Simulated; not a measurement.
The relaxation started from an entry of Materials Project.

Phonons of a relaxed structure of Mg(AlC)2 by density-functional perturbation theory (low response-accuracy setting, no LO–TO term) at Γ and zone-boundary points with q components 0 or ½ of the primitive reciprocal vectors. Computed with PBE (plane waves to 420 eV, PAW, scalar-relativistic). Γ-centred k-mesh 10×10×6, Fermi–Dirac smearing 0.05 eV.

```
CELL_PARAMETERS angstrom
      3.39114     0.00000     0.00000
     -1.69557     2.93681     0.00000
      0.00000     0.00000     5.82509
ATOMIC_POSITIONS crystal
  Mg 0.00000 0.00000 0.00000
  Al 0.66667 0.33333 0.35006
  Al 0.33333 0.66667 0.64994
  C  0.33333 0.66667 0.27011
  C  0.66667 0.33333 0.72989
```

Space group P-3m1 (No. 164).

### Question
Are there soft modes? Where, and how strong?

### Answer
No instability shows at these points (nothing beyond 15i cm⁻¹, the threshold used here). Other wavevectors were not sampled, so this does not prove stability.

### Question
Give the phonon wavenumbers.

### Answer
```tsv
q	wavenumbers (cm⁻¹; i marks imaginary)
Γ	0 (×3), 209 (×2), 271, 297 (×2), 373, 476, 554, 632 (×2), 637 (×2)
M (½, 0, 0)	192, 196, 212, 225, 281, 349, 370, 378, 468, 506, 522, 619, 641, 685, 700
A (0, 0, ½)	119 (×2), 162 (×2), 211, 263, 309 (×2), 437, 562, 607, 629 (×2), 639 (×2)
L (½, 0, ½)	135, 158, 236, 268, 304, 342, 363, 372, 425, 493, 588, 627, 636, 678, 692
```

No spin polarisation in the result.
